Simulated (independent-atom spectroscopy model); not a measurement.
Calculated: angle-resolved photoelectron peak ratio of a uniform film on a substrate, with effective attenuation lengths from TPP-2M inelastic mean free paths (nominal band gaps) corrected for elastic scattering by the single-scattering albedo, Dirac-Hartree-Slater cross sections, magic-angle geometry in the dipole approximation. Angles are from the surface normal. Film TiO₂ (3.95 g/cm³) on SiO₂ (2.2 g/cm³), photon energy 1253.6 eV, peaks Ti 2p3/2 (film) and Si 2s (substrate).

Attenuation lengths: 1.53 nm for the film peak in the film, 2.01 nm for the substrate peak in the film and 2.93 nm in the substrate.

Q: The model is R = R∞·[1 − exp(−d/(L_f cos θ))]/exp(−d/(L_s cos θ)), with L_f and L_s the lengths of the film and substrate peaks in the film, and R∞ = 4.170 the ratio of the two bulk signals. How thick is the film?

| emission angle (°) | film/substrate ratio |
| --- | --- |
| 0 | 0.984 |
| 10 | 1.00 |
| 20 | 1.05 |
| 30 | 1.15 |
| 40 | 1.31 |
| 45 | 1.43 |
| 50 | 1.58 |
| 55 | 1.80 |

A: d = 0.34 nm. At normal emission 1 − exp(−d/L_f) = 0.199 and exp(−d/L_s) = 0.845, which gives R ≈ 0.984.
